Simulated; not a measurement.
SiNF:
```xyz
3
Lattice="2.8872 0.0000 0.0000 -1.4436 2.5004 0.0000 0.0000 0.0000 4.5710" Properties=species:S:1:pos:R:3 pbc="T T T"
Si     0.0000     0.0000     1.6697
N      1.4436     0.8335     1.2403
F      0.0000     0.0000     3.2685
```

Relaxed with LDA. Special points in fractions of this cell's reciprocal vectors: Γ (0.000, 0.000, 0.000); M (0.500, 0.000, 0.000); K (0.333, 0.333, 0.000); A (0.000, 0.000, 0.500); L (0.500, 0.000, 0.500); H (0.333, 0.333, 0.500).

Question: List the band energies nearest the valence-band maximum at these points for the unnamed program at the LDA level (PAW).

Answer: In eV from the valence-band maximum; about four levels below and three above (degenerate sets whole), none deeper than 8.9 eV; … stands for higher levels left out; points with the same levels are listed once.

| k | below | above |
|---|---|---|
| Γ | -2.89 -2.89 -1.97 -1.97 -1.35 | 5.35 9.11 … |
| M | -4.35 -4.12 -2.36 -0.71 | 4.80 8.95 11.15 |
| K | -4.93 -3.94 -3.37 -0.51 | 7.55 9.16 11.03 |
| A | -2.82 -2.82 -2.04 -2.04 | 6.26 9.44 … |
| L | -4.45 -3.99 -2.54 -0.38 | 4.78 8.03 11.52 |
| H | -4.31 -4.15 -3.66 0.00 | 7.77 8.01 11.48 |

Space group P3m1. The start of the workflow was typed in or built on a structure type; neither database checked (COD, Materials Project) lists it. Its standing as an ambient phase is unchecked. Symmetry was held in the LDA relaxation; its stability against distortions is not shown here. The volume moved by -28 % from the start of the relaxation. A crystal of weakly bound layers computed without a dispersion correction: the cell and the soft elastic constants depend strongly on that.

Potentials: the earlier of the program's two PAW sets. The files were generated under PBE; for other functionals the program regenerates the frozen cores, and for LDA and PBEsol the local potential too.
